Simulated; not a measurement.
# Ir₃W: rattling a relaxed structure

Theory: DFT PBE, scalar-relativistic, plane waves, PAW. Cutoff 420 eV; k points 12×12×12 on the computed 4-atom cell (Γ-centred); Gaussian smearing, width 0.10 eV; no spin polarisation.

The cell below (4 atoms, Pm-3m (No. 221)) is relaxed within its symmetry. It is a trial structure, and others of Ir₃W can lie lower.

```xyz
4
Lattice="3.8944 0.0000 0.0000 0.0000 3.8944 0.0000 0.0000 0.0000 3.8944" Properties=species:S:1:pos:R:3 pbc="T T T"
Ir    0.0000    1.9472    1.9472
Ir    1.9472    0.0000    1.9472
Ir    1.9472    1.9472    0.0000
W     0.0000    0.0000    0.0000
```

For the test a repeat of it with 8 atoms was strained at random by about 1.5 %, the atoms were moved at random (σ = 0.05 Å), and all was relaxed without symmetry on a coarse k mesh with 0.1 eV smearing.

The k mesh leaves about 4 meV/atom of noise in metals. Spin–orbit coupling is left out.

Task: Does it come back?

Result: It returns to Pm-3m (No. 221), within 1 meV/atom of the start's energy. No instability shows in this cell, though one random start can't exclude a very soft mode.

Cost: 3 runs of about 3.3 core-minutes in all, on Intel Xeon Platinum 8581C (Emerald Rapids) (shared hosts).